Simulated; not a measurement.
Data:

Li2O:
```yaml
crystal:
  lattice:
    - [0.00000, 2.31287, 2.31287]
    - [2.31287, 0.00000, 2.31287]
    - [2.31287, 2.31287, 0.00000]
  atoms:
    - { symbol: O, position: [0.00000, 0.00000, 0.00000] }
    - { symbol: Li, position: [0.75000, 0.75000, 0.75000] }
    - { symbol: Li, position: [0.25000, 0.25000, 0.25000] }
```

This is the PBE-relaxed structure.

**Question.** All from plane-wave PAW PBE, unless another level is named. Give the formation energy from the elements (no fitted shifts).

**Answer.** -1.83 eV/atom.

**Question.** And the hole effective mass, band 2 of 3 at the edge?

**Answer.** 1.8 along [100], 1.8 along [110], 4.3 along [111] (mₑ).

Space group Fm-3m (anti-fluorite). Symmetry was held in the PBE relaxation. The volume moved by -18 % from the start of the relaxation. The volume fell by over 15 % from the filed cell, which may lack light atoms or belong to other conditions. The references are the lowest solids computed at this level, not always the standard phases (solids in place of the gases).

Potentials: the later of the program's two PAW sets.

Edges and masses are those of Kohn–Sham bands, whose gap is no quasiparticle gap.
